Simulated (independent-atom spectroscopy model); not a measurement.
**X-ray reflectivity of Ga₂O₃ / GaP / HfO₂ / GaN / Si**

Simulated: specular X-ray reflectivity by Parratt recursion with Névot-Croce roughness and Henke factors; no beam divergence or background; θ is the grazing angle of incidence, not 2θ. Photon energy 8047.8 eV; layers from the top.

```tsv
layer	density (g/cm³)	thickness (nm)	roughness of its top (nm)
Ga₂O₃	5.51	19.5	0.65
GaP	4.09	18	0.62
HfO₂	9.36	4.36	0.28
GaN	5.82	21.3	0.43
Si	2.33	substrate	0.74
```

(θ (°), log₁₀ R): (0.070, 0.00), (0.090, -0.01), (0.110, -0.01), (0.130, -0.01), (0.150, -0.01), (0.170, -0.01), (0.190, -0.01), (0.210, -0.02), (0.230, -0.02), (0.250, -0.02), (0.270, -0.03), (0.290, -0.05), (0.310, -0.25), (0.330, -0.10), (0.350, -0.52), (0.370, -1.79), (0.390, -0.70), (0.410, -0.87), (0.430, -1.89), (0.450, -1.03), (0.470, -1.04), (0.490, -1.10), (0.510, -1.54), (0.530, -1.86), (0.550, -1.33), (0.570, -1.46), (0.590, -2.24), (0.610, -3.82), (0.630, -2.26), (0.650, -1.69), (0.670, -1.56), (0.690, -1.87), (0.710, -2.72), (0.730, -2.42), (0.750, -2.27), (0.770, -2.44), (0.790, -2.63), (0.810, -3.38), (0.830, -3.04), (0.850, -2.32), (0.870, -2.25), (0.890, -2.64), (0.910, -3.74), (0.930, -4.02), (0.950, -3.82), (0.970, -3.16), (0.990, -2.93), (1.010, -3.26), (1.030, -5.18), (1.050, -3.41)

The reflectivity stays below one half from 0.35° on. Away from its ends the grid shows 9 minima deeper than 0.02 in log₁₀ R, and log₁₀ R is -3.4 at 1.05°. Above the critical angle this step would barely resolve the fastest fringes.
